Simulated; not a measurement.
## Phonons of ThSeO (PbFCl-type structure)

Method: PBEsol, scalar-relativistic; no spin polarisation; PAW, 420 eV, Gaussian smearing of 0.05 eV. The datasets are the program's generated set soft_2.

```
Th O Se
1.0
     3.99687    0.00000    0.00000
     0.00000    3.99687    0.00000
     0.00000    0.00000    6.98611
Th O Se
2 2 2
Direct
  0.50000 0.00000 0.18830
  0.00000 0.50000 0.81170
  0.00000 0.00000 0.00000
  0.50000 0.50000 0.00000
  0.50000 0.00000 0.63574
  0.00000 0.50000 0.36426
```

The start was a prototype's sites filled with these elements; the Crystallography Open Database holds the compound in this structure.

Force constants come from finite displacements in a 2×2×1 supercell (the unit cell's 6×6×4 k-mesh, folded to it); the long-range dipole term is not included. Points in reciprocal vectors of this cell: Γ = (0.000, 0.000, 0.000), X = (0.000, 0.500, 0.000), M = (0.500, 0.500, 0.000), Z = (0.000, 0.000, 0.500), R = (0.000, 0.500, 0.500), A = (0.500, 0.500, 0.500).

The supercell isn't repeated along every axis, so wave vectors with a part along such an axis can't be had from it and are left out, and thermodynamic sums miss that dispersion.

Frequencies at the named points (cm⁻¹, imaginary ones negative):
```tsv
point	ω (cm⁻¹)
Γ	0 0 0 91 91 127 127 147 149 149 154 178 288 288 342 423 423 441
X	89 89 93 93 134 134 135 135 146 146 178 178 362 362 363 363 430 430
M	93 93 100 100 131 131 157 157 158 158 174 174 272 272 345 345 498 498
```

Is the structure dynamically stable along this path, and where does the spectrum end?

Yes: no branch is imaginary beyond numerical noise. The highest frequency is 498 cm⁻¹, at M. Points that don't fit the supercell are interpolated. The crystal has a gap, so without the dipole term Γ lacks its LO–TO splitting and the top of the spectrum may be off.

What does the harmonic approximation give for the vibrational free energy, entropy and heat capacity?

Zero-point energy 39.1 meV/atom.
| T (K) | F_vib (meV/atom) | S (J/K per mole of atoms) | C_V (J/K per mole of atoms) |
| --- | --- | --- | --- |
| 100 | 35.3 | 10.1 | 13.8 |
| 200 | 18.3 | 22.0 | 20.1 |
| 300 | -9.1 | 30.6 | 22.4 |
| 400 | -44.4 | 37.2 | 23.5 |
| 500 | -85.9 | 42.5 | 24.0 |
| 600 | -132.3 | 46.9 | 24.2 |
| 700 | -182.9 | 50.7 | 24.4 |
| 800 | -237.2 | 53.9 | 24.5 |
| 900 | -294.6 | 56.8 | 24.6 |
| 1000 | -354.9 | 59.4 | 24.7 |

The highest mode, 498 cm⁻¹, is worth 720 K. At 300 K the heat capacity has reached 90 % of the classical limit 3R = 24.9 J/K per mole of atoms, since the stiffer modes are still partly frozen out.

Cost: 3 min on 4 threads of Arm Neoverse V1, on a shared host, peak memory 2.2 GiB.

 Spin–orbit coupling, which matters for such heavy elements, is left out.
